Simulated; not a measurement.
ZrO2 in space group P4_2/nmc (No. 137; Zr on 2a, O on 4d) at seven volumes, the unnamed program at the HSE06 level (PAW), shape and atoms relaxed at each. One row is withheld.

| V (Å³/atom) | P (GPa) | gap on the k-mesh (eV) |
|---|---|---|
| 10.157 | 22.39 | 5.64 |
| 10.491 | 13.44 | 5.71 |
| 10.826 | ? | ? |
| 11.161 | 0.02 | 5.75 |
| 11.496 | -4.83 | 5.73 |
| 11.831 | -8.66 | 5.72 |
| 12.166 | -11.59 | 5.72 |

Question: Fit the shown pressures and predict the withheld one.

Answer: P = (3/2)B₀(x^(7/2) − x^(5/2))[1 + (3/4)(B′ − 4)(x − 1)] with x = (V₀/V)^(2/3). Least squares on the six rows gives V₀ = 11.162 Å³/atom, B₀ = 177 GPa, B′ = 6.26. At V = 10.826, x = 1.0206 and P = 5.95 GPa. The run itself gave 6.06 GPa.

Question: Do the same for the gap.

Answer: A parabola in y = ln(V/V₀) gives E_g = 5.74 + (0.3)y + (-7)y² eV; at y = -0.0306 that is 5.73 eV. The run gave 5.75 eV.

This is a known high-temperature phase of the composition, computed here at zero temperature. Symmetry was held in the HSE06 relaxation; whether a distortion lowers the energy is not shown. The run is not spin-polarised. Spin–orbit coupling is left out wherever it is not named.

Potentials: the earlier of the program's two PAW sets. The files were generated under PBE; for other functionals the program regenerates the frozen cores, and for LDA and PBEsol the local potential too.
